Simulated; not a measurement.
Polymorphs of Ca, each relaxed with plane-wave PAW LDA:

A: bcc (W type) (Im-3m)
a = b = c = 4.216 Å, α = β = γ = 90.00°

```
atom  site  symmetry       x       y       z
----  ----  --------  ------  ------  ------
Ca      2a      m-3m  0.0000  0.0000  0.0000
```

B: fcc (Cu type) (Fm-3m)
a = b = c = 5.3360 Å, α = β = γ = 90.00°

| atom | site | symmetry | x | y | z |
|---|---|---|---|---|---|
| Ca | 4a | m-3m | 0.0000 | 0.0000 | 0.0000 |

C: simple cubic (Pm-3m)
a = b = c = 3.3571 Å, α = β = γ = 90.00°

```tsv
atom	site	symmetry	x	y	z
Ca	1a	m-3m	0.0000	0.0000	0.0000
```

Put the candidates in order of energy per atom at 0 K, lowest first, for LDA.

B (+0 meV/atom), A (+9 meV/atom), C (+374 meV/atom)

Not the usual ambient phase: A; C. Unstable at this level: C. All cells were relaxed under the symmetry of their starts (and spin orders); stability against distortions was not tested throughout.

Energies hold the estimated change up to a 700 eV cutoff; steps of a few meV lie near the error of the meshes.

Potentials: the earlier of the program's two PAW sets. The files were generated under PBE; for other functionals the program regenerates the frozen cores, and for LDA and PBEsol the local potential too.
